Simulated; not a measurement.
# Putting Li into TiSe

Computed with an electronic-structure code, DFT PBE+D3(BJ), scalar-relativistic, plane waves, PAW.

Plane waves to 420 eV, a k mesh through Γ of 12×12×6 on the computed 4-atom cell and Gaussian smearing (0.10 eV); collinear spin from starting moments 0.18 0.18 0 0 μB for the host; each changed cell takes a mesh and smearing chosen by its own gap and starts from the host's moments or customary ones, or runs without spin. Cells and atoms are relaxed to the nearest stationary point that keeps the symmetry of their start (forces under 0.02 to 0.04 eV/Å, stress under 0.1 to 0.2 GPa); energies are at zero smearing, without zero-point or thermal terms.

Relaxed host (gap on the mesh 0 eV):

```yaml
crystal:
  lattice:
    - [3.35194, 0.00000, 0.00000]
    - [-1.67597, 2.90286, 0.00000]
    - [0.00000, 0.00000, 6.76089]
  atoms:
    - { symbol: Ti, position: [0.00000, 0.00000, 0.00000] }
    - { symbol: Ti, position: [0.00000, 0.00000, 0.50000] }
    - { symbol: Se, position: [0.33333, 0.66667, 0.25000] }
    - { symbol: Se, position: [0.66667, 0.33333, 0.75000] }
```

Cases: (1) 2 Li in a 1×1×1 repeat of the cell, at (0.333 0.667 0.750), (0.667 0.333 0.250) in fractions of that repeat, 1.94 Å from the nearest atom of the relaxed host.

Give the energy per Li taken from Li metal (negative: uptake is favourable), the mean voltage, the swelling and the final surroundings.

```json
{"case": "1", "formula": "LiTiSe", "energy per Li (eV)": "0.69", "mean voltage (V)": "-0.69", "ΔV (%)": "+26.4", "principal strains (%)": "+16.0 +16.0 -6.0", "nearest host atoms of the first Li": "3 (Se) from 2.24 Å", "gap (eV)": "0"}
```

Each ion keeps what symmetry its start has, so a lower place off a symmetric site can be missed, above all for H.

Voltages count 1 electron per Li and hold for the ions inside the host, not for its break-up into other phases.

Relaxed structure of case 1:

```cif
data_structure
_symmetry_space_group_name_H-M 'P6_3/mmc'
_symmetry_Int_Tables_number 194
_cell_length_a 3.8872
_cell_length_b 3.8872
_cell_length_c 6.3554
_cell_angle_alpha 90.000
_cell_angle_beta 90.000
_cell_angle_gamma 120.000
_cell_volume 83.17
loop_
_atom_site_label
_atom_site_type_symbol
_atom_site_symmetry_multiplicity
_atom_site_Wyckoff_symbol
_atom_site_fract_x
_atom_site_fract_y
_atom_site_fract_z
_atom_site_occupancy
Ti1 Ti 2 a 0.00000 0.00000 0.00000 1
Se1 Se 2 c 0.33333 0.66667 0.25000 1
Li1 Li 2 d 0.33333 0.66667 0.75000 1
```

Cost: 2 runs of about 3 core-minutes in all, on Intel Xeon Platinum 8488C (Sapphire Rapids) (shared hosts).